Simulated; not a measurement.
SrIr$_{2}$ (cubic Laves, MgCu2 type)

```
SrIr2
1.0
    0.00000     3.87294     3.87294
    3.87294     0.00000     3.87294
    3.87294     3.87294     0.00000
Sr Ir
2 4
Direct
  0.75000   0.75000   0.75000
  0.50000   0.50000   0.50000
  0.12500   0.62500   0.12500
  0.12500   0.12500   0.12500
  0.62500   0.12500   0.12500
  0.12500   0.12500   0.62500
```

The slice is a {100} plane (indices of the conventional cell) through the point (0.500, 0.500, 0.500) (fractional), spanned by u = [100] and v = [0 1 -1] in vectors of this cell: u (5.48 Å) and v (5.48 Å, at 90° to u). It covers one period; positions are fractions (u, v).

Level of theory: PBE (plane waves to 420 eV, PAW, scalar-relativistic). k mesh 11×11×11. Inside the PAW spheres the values are not all-electron values, and peaks at nuclei hang on which shells count as valence. Spin-orbit coupling is left out, though Ir is heavy. SrIr2 is run without spin polarisation. SrIr2 was relaxed with its symmetry unable to fall.

Q: Predict the map of the electrostatic potential energy of an electron, from the cell's mean on the slice.

A: 
```
v \ u  0.00  0.12  0.25  0.38  0.50  0.62  0.75  0.88
-----  ----  ----  ----  ----  ----  ----  ----  ----
0.88      x     x  10.1  10.4   7.1  10.4  10.1     x
0.75    8.0  10.1  11.9   6.9     x   6.9  11.9  10.1
0.62   12.1  10.4   6.9   7.8   6.4   7.8   6.9  10.4
0.50   11.9   7.1     x   6.3  11.3   6.4     x   7.1
0.38   12.1  10.4   6.9   7.8   6.4   7.8   6.9  10.4
0.25    8.0  10.1  11.9   6.9     x   6.9  11.9  10.1
0.12      x     x  10.1  10.4   7.1  10.4  10.1     x
0.00      x     x   8.1  12.1  11.9  12.1   8.1     x
```

Values: electrostatic potential energy of an electron, from the cell's mean, in eV. Points within 1 Å of a nucleus are blanked (x), as the pseudised field means little there. Values under 4 eV are set to 4. The zero, the cell's mean, hangs on the PAW cores.
